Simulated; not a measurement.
# LaLu2O: competing structures

Theory: DFT PBE, scalar-relativistic, plane waves, PAW. All cells share a 420 eV cutoff and Γ-centred k meshes spaced at most about 0.3 Å⁻¹ (about 0.25 or finer for metals, 2π included). No spin polarisation.

Formation energies are uncorrected and refer to the elements' standard structures at the same level (O₂ as a molecule).

These are static total energies at zero pressure. Larger cells and other orderings weren't all tried, so the list isn't exhaustive. In P4/mmm at 22.2 Å³/atom, P6/mmm at 30.9 Å³/atom, I4/mmm, P6/mmm at 36.4 Å³/atom, P4/mmm at 24.4 Å³/atom an odd number of electrons in the primitive cell allows no gap without spin; a larger cell or a magnetic state could open one. A magnetic state wasn't ruled out in cells without spin, among them P4/mmm at 22.2 Å³/atom, P6/mmm at 30.9 Å³/atom, I4/mmm, P6/mmm at 36.4 Å³/atom, P4/mmm at 24.4 Å³/atom.

Invented guesses were relaxed alike, and ends that match in structure were merged. ΔE counts from the first row. Coordination counts La or Lu atoms around O (for each partner element, those within 1.25 times its shortest distance or 1.15 times the sum of covalent radii, where it is the nearest in units of that sum or under 1.3). The ends were matched against large subsets of the Crystallography Open Database and the Materials Project, so a missing match doesn't prove that a structure is unreported.

| # | reached from | type and space group | atoms | Å³/atom | coordination | ΔE (meV/atom) | gap on mesh (eV) | in databases |
| --- | --- | --- | --- | --- | --- | --- | --- | --- |
| 1 | HoCuAs2 type (P4/nmm) | P4/nmm (No. 129) | 8 | 28.8 | O 4 | 0 | 0.00 | no match |
| 2 | La2MgAl type (P4/mmm) | P4/mmm (No. 123) | 4 | 22.2 | O 8 | 376 | 0.00 | no match |
| 3 | random cell | P6/mmm (No. 191) | 4 | 30.9 | O 2 | 508 | 0.00 | no match |
| 4 | CoSnRh2 type (I4/mmm) | I4/mmm (No. 139) | 4 | 27.1 | O 4 | 857 | 0.00 | no match |
| 5 | NaLi2N type (Cmmm), changed on relaxing | P6/mmm (No. 191) | 4 | 36.4 | O 2 | 895 | 0.00 | no match |
| 6 | random cell | P4/mmm (No. 123) | 4 | 24.4 | O 6 | 1269 | 0.00 | no match |

The lowest: Space group P4/nmm (No. 129), tetragonal, a = 4.082 Å, c = 13.809 Å. La is surrounded by 4 Lu at 3.59 Å, 4 La at 4.08 Å and 4 Lu at 4.19 Å; Lu on a site of symmetry -4m2 has 4 Lu at 2.89 Å, 4 La at 3.59 Å and 4 Lu at 4.08 Å; Lu on a site of symmetry 4mm is surrounded by 4 O at 2.24 Å, 4 Lu at 3.42 Å, 4 Lu at 4.08 Å and 4 La at 4.19 Å; O is surrounded by 4 Lu at 2.24 Å and 4 O at 2.89 Å. Its energy over the elements is −1.08 eV/atom. Whether it is stable depends on the other phases of the system, which aren't compared here. An observed structure of this formula, if there is one, may be missing.

```
CELL_PARAMETERS angstrom
4.08178 0.00000 0.00000
0.00000 4.08178 0.00000
0.00000 0.00000 13.80907
ATOMIC_POSITIONS crystal
La 0.50000 0.00000 0.21372
La 0.00000 0.50000 0.78628
Lu 0.00000 0.00000 0.00000
Lu 0.50000 0.50000 0.00000
Lu 0.50000 0.00000 0.56675
Lu 0.00000 0.50000 0.43325
O 0.00000 0.00000 0.50000
O 0.50000 0.50000 0.50000
```

The second: Space group P4/mmm (No. 123), tetragonal, a = 3.184 Å, c = 8.742 Å. Around La lie 4 La at 3.18 Å, 8 Lu at 3.62 Å, 2 O at 4.37 Å and 4 La at 4.50 Å; around Lu lie 4 O at 2.72 Å, 5 Lu at 3.07–3.18 Å and 4 La at 3.62 Å; O has 8 Lu at 2.72 Å and 4 O at 3.18 Å. Counting La or Lu atoms around O, the first has O 4 and the second has O 8. Cells relaxed within their symmetry can be saddle points.

```
La Lu O
1.0
     3.18410    0.00000    0.00000
     0.00000    3.18410    0.00000
     0.00000    0.00000    8.74204
La Lu O
1 2 1
Direct
  0.00000 0.00000 0.50000
  0.50000 0.50000 0.17541
  0.50000 0.50000 0.82459
  0.00000 0.00000 0.00000
```

Some types were kept out of the candidates beforehand, so the set may lack a known form.
